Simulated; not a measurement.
TaS2 in space group R3m (No. 160; Ta on 3a, S on 3a, S on 3a), PBE in a plane-wave PAW code, all energies at zero smearing, with the estimated change up to a 700 eV cutoff added, with one set of potentials and settings (totals compare only within such a set). Cell of 3 atoms (1 Ta, 2 S): -11740.552 eV.

```json
[
 {"element": "Ta", "reference phase": "Im-3m, 1 atoms in the cell", "E (eV/atom)": "-9933.2341"},
 {"element": "S", "reference phase": "Fddd, 32 atoms in the cell", "E (eV/atom)": "-902.0602"}
]
```

Formation energy per atom, worked out: (-11740.552 − 1×(-9933.2341) − 2×(-902.0602))/3 = -1.066 eV/atom (-103 kJ per mol of atoms), at 0 K, without zero-point energy or fitted corrections.

The workflow started from a Materials Project entry (that database holds measured and hypothetical structures alike); the Crystallography Open Database copy checked does not list it. It is not the phase usual at ambient conditions (space group No. 164). The cell was relaxed with PBE under the symmetry of its start; its stability against distortions is not shown here. No spin polarisation was allowed. A crystal of weakly bound layers computed without a dispersion correction: the cell and the soft elastic constants depend strongly on that. The references are the lowest solids computed at this level, not always the standard phases. Scalar-relativistic: spin–orbit coupling is off unless named, which matters more the heavier the elements.

Potentials: the earlier of the program's two PAW sets.
